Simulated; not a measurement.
WO₃ (ReO3 type), relaxed with PBE (plane waves, PAW): a = b = c = 3.8262 Å, α = β = γ = 90.00°.

| Item | Result |
|---|---|
| gap (eV) | 0.63 |
| ΔH_f (eV/atom) | -2.12 |
| B₀ by P(V) fit (GPa) | 233 |
| K_Hill (GPa) | 233 |
| G_Hill (GPa) | 127 |
| Θ_D (K) | 591 |

Q: The same phase is relaxed and computed with r²SCAN in the same code. What are the cell and these values now?

A: a = 3.796 Å, b = 3.796 Å, c = 3.796 Å, α = 90.00°, β = 90.00°, γ = 90.00°.

- gap (eV) = 0.94
- ΔH_f (eV/atom) = -2.24
- B₀ by P(V) fit (GPa) = 256
- K_Hill (GPa) = 256
- G_Hill (GPa) = 138
- Θ_D (K) = 614

Standing as an ambient phase not checked: WO3, ReO3 type. Unstable at this level: WO3, ReO3 type with PBE. All cells were relaxed under the symmetry of their starts (and spin orders); stability against distortions was not tested throughout. Rows with no word on spin ran without spin polarisation. Spin–orbit coupling is left out wherever it is not named.

Potentials: the later of the program's two PAW sets.

The program is a plane-wave DFT code.

Formation energies count from the lowest solids of the elements computed at the same level, not from gases.
